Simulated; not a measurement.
RbCl:
```cif
data_ClRb
_chemical_formula_sum 'Rb1 Cl1'
_space_group_name_H-M_alt 'P 1'
_space_group_IT_number 1
_cell_length_a 4.00179
_cell_length_b 4.00179
_cell_length_c 4.00179
_cell_angle_alpha 90.000
_cell_angle_beta 90.000
_cell_angle_gamma 90.000
loop_
_space_group_symop_operation_xyz
  'x, y, z'
loop_
_atom_site_label
_atom_site_type_symbol
_atom_site_fract_x
_atom_site_fract_y
_atom_site_fract_z
_atom_site_occupancy
Rb1 Rb 0.00000 0.00000 0.00000 1
Cl1 Cl 0.50000 0.50000 0.50000 1
```

Relaxed with PBE in a plane-wave PAW code. Indices refer to the conventional cell of Pm-3m, a = b = c = 4.0018 Å, α = β = γ = 90.00°.

### Question
Simulate the powder diffraction pattern (Ag Kα, λ = 0.560885 Å; lines above 1 %) up to 2θ = 30°.

### Answer
Simulated powder pattern, Ag Kα, λ = 0.560885 Å (kinematic, ideal powder, no thermal factors, no anomalous dispersion; the 30 strongest lines at most, above 1 %, up to 2θ = 30°):

```json
[
 {"2θ (°)": "8.04", "d (Å)": "4.002", "I/Imax (%)": "18", "hkl": "(100)"},
 {"2θ (°)": "11.38", "d (Å)": "2.830", "I/Imax (%)": "100", "hkl": "(110)"},
 {"2θ (°)": "13.94", "d (Å)": "2.310", "I/Imax (%)": "6.9", "hkl": "(111)"},
 {"2θ (°)": "16.11", "d (Å)": "2.001", "I/Imax (%)": "19", "hkl": "(200)"},
 {"2θ (°)": "18.03", "d (Å)": "1.790", "I/Imax (%)": "11", "hkl": "(210)"},
 {"2θ (°)": "19.77", "d (Å)": "1.634", "I/Imax (%)": "41", "hkl": "(211)"},
 {"2θ (°)": "22.87", "d (Å)": "1.415", "I/Imax (%)": "13", "hkl": "(220)"},
 {"2θ (°)": "24.27", "d (Å)": "1.334", "I/Imax (%)": "5.7", "hkl": "(221)+(300)"},
 {"2θ (°)": "25.61", "d (Å)": "1.265", "I/Imax (%)": "19", "hkl": "(310)"},
 {"2θ (°)": "26.88", "d (Å)": "1.207", "I/Imax (%)": "3.3", "hkl": "(311)"},
 {"2θ (°)": "28.10", "d (Å)": "1.155", "I/Imax (%)": "4.6", "hkl": "(222)"},
 {"2θ (°)": "29.27", "d (Å)": "1.110", "I/Imax (%)": "2.5", "hkl": "(320)"}
]
```

The workflow started from a Materials Project entry (that database holds measured and hypothetical structures alike); the Crystallography Open Database files this formula in space group No. 221, but the cells were not matched. It is not the phase usual at ambient conditions (space group No. 225). The cell was relaxed with PBE under the symmetry of its start; whether a distortion lowers the energy is not shown.

Potentials: the later of the program's two PAW sets.
